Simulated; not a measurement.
SrAlSi:
```xyz
3
Lattice="4.2704 0.0000 0.0000 -2.1352 3.6983 0.0000 0.0000 0.0000 4.7350" Properties=species:S:1:pos:R:3 pbc="T T T"
Sr     0.0000     0.0000     0.0000
Al     2.1352     1.2328     2.3675
Si     0.0000     2.4655     2.3675
```

Relaxed with PBE.

Problem. Which orbitals make up the states near the Fermi level in PBE in a plane-wave PAW code?

Solution. Within 0.5 eV of the Fermi level: Al 3p 36 %, Si 3p 22 %, Sr 5s 6 %, Al 3s 5 %, outside the projected shells 27 %. Projections are on Löwdin-orthogonalised atomic valence shells; empty p or d shells of many metals are not among them.

Problem. Tabulate the density of states.

Solution. States/eV per cell of 3 atoms, in 0.25 eV bins, energy from the Fermi level.

```csv
E (eV),total,Si 3p,Al 3p,Al 3s
-7.85,1.45,0.03,0.44,0.09
-7.60,0.17,0.00,0.06,0.00
-7.35,0.00,0.00,0.00,0.00
-7.10,0.00,0.00,0.00,0.00
-6.85,0.00,0.00,0.00,0.00
-6.60,0.00,0.00,0.00,0.00
-6.35,0.00,0.00,0.00,0.00
-6.10,0.02,0.01,0.00,0.01
-5.85,1.03,0.47,0.07,0.42
-5.60,1.51,0.68,0.13,0.56
-5.35,0.92,0.40,0.10,0.30
-5.10,0.68,0.29,0.09,0.20
-4.85,0.56,0.24,0.08,0.15
-4.60,0.48,0.21,0.07,0.12
-4.35,0.42,0.18,0.07,0.10
-4.10,0.52,0.22,0.12,0.08
-3.85,0.76,0.33,0.22,0.08
-3.60,1.02,0.45,0.34,0.07
-3.35,1.14,0.54,0.40,0.06
-3.10,1.44,0.69,0.49,0.07
-2.85,1.65,0.83,0.57,0.07
-2.60,1.71,0.90,0.59,0.06
-2.35,1.99,1.11,0.68,0.05
-2.10,1.98,1.16,0.62,0.03
-1.85,2.35,1.51,0.64,0.02
-1.60,2.47,1.64,0.64,0.01
-1.35,1.16,0.81,0.26,0.00
-1.10,0.37,0.16,0.16,0.00
-0.85,0.67,0.08,0.48,0.00
-0.60,0.85,0.16,0.50,0.02
-0.35,1.16,0.24,0.52,0.06
-0.10,1.24,0.26,0.48,0.06
0.15,1.34,0.30,0.43,0.06
0.40,1.23,0.28,0.34,0.08
0.65,1.18,0.27,0.29,0.12
0.90,1.28,0.26,0.35,0.20
1.15,1.44,0.28,0.43,0.23
1.40,2.05,0.33,0.60,0.24
1.65,1.90,0.30,0.51,0.20
1.90,0.93,0.17,0.23,0.10
2.15,1.73,0.28,0.42,0.16
2.40,2.03,0.25,0.41,0.15
2.65,1.85,0.17,0.29,0.10
2.90,2.34,0.22,0.33,0.11
3.15,3.11,0.22,0.29,0.09
3.40,3.31,0.21,0.24,0.09
3.65,2.69,0.19,0.23,0.08
3.90,2.61,0.16,0.21,0.07
4.15,2.98,0.17,0.24,0.08
4.40,3.24,0.17,0.24,0.10
```

Space group P-6m2. The first step of the workflow began from a Materials Project structure, measured or hypothetical; the Crystallography Open Database copy checked does not list it. With Al and Si taken as one species the cell has the higher symmetry P6/mmm, so it may be an ordered model of a mixed-site phase. Its standing as an ambient phase is unchecked. The PBE relaxation kept the symmetry of its start; of distortions, only those at the zone centre were tested. Spin–orbit coupling is left out wherever it is not named.

Potentials: the later of the program's two PAW sets.
